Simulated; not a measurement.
# BaTi₂Te₂O: computed property card

BaTi₂Te₂O:
Space group P4/mmm (No. 123); a = b = 4.072 Å, c = 7.957 Å, α = β = γ = 90.00°

```csv
atom,site,symmetry,x,y,z
Ba,1a,4/mmm,0.0000,0.0000,0.0000
Ti,2e,mmm.,0.0000,0.5000,0.5000
Te,2h,4mm,0.5000,0.5000,0.2488
O,1b,4/mmm,0.0000,0.0000,0.5000
```

Space group P4/mmm (No. 123); conventional cell a = b = 4.072 Å, c = 7.957 Å, α = β = γ = 90.00°.

Method: PBEsol in a plane-wave PAW code. Structure relaxed to zero pressure with the same functional. Other levels are named where they apply.

**Cell and energy**

```yaml
volume_per_atom: 21.99 Å³
density: 6.35 g/cm³
Formation energy from the elements (no fitted shifts): -1.58 eV/atom
```

**Electronic structure**

```yaml
electronic_character: metallic (no gap)
Density of states at the Fermi level: 0.77 states/eV per atom (mean over ±0.08 eV)
Gap with spin–orbit coupling: none (metallic)
```

**Magnetism**

```yaml
magnetic_order: non-magnetic (starting moments vanished)
```

**Mechanics**

```yaml
Bulk modulus (Birch–Murnaghan fit): 69.1 GPa
Pressure derivative B′: 5.0
```

The start of the workflow was typed in or built on a structure type; neither database checked (COD, Materials Project) lists it. Whether it is the stable phase at ambient conditions was not checked. Symmetry was held in the PBEsol relaxation; its stability against distortions is not shown here. The workflow began spin-polarised and lost its moments. The compound may be a true metal, but semilocal functionals without U, or a wrong spin order, can also close a gap. The references are the lowest solids computed at this level, not always the standard phases (solids in place of the gases). Spin–orbit coupling is left out wherever it is not named.

Potentials: the earlier of the program's two PAW sets. The files were generated under PBE; for other functionals the program regenerates the frozen cores, and for LDA and PBEsol the local potential too.
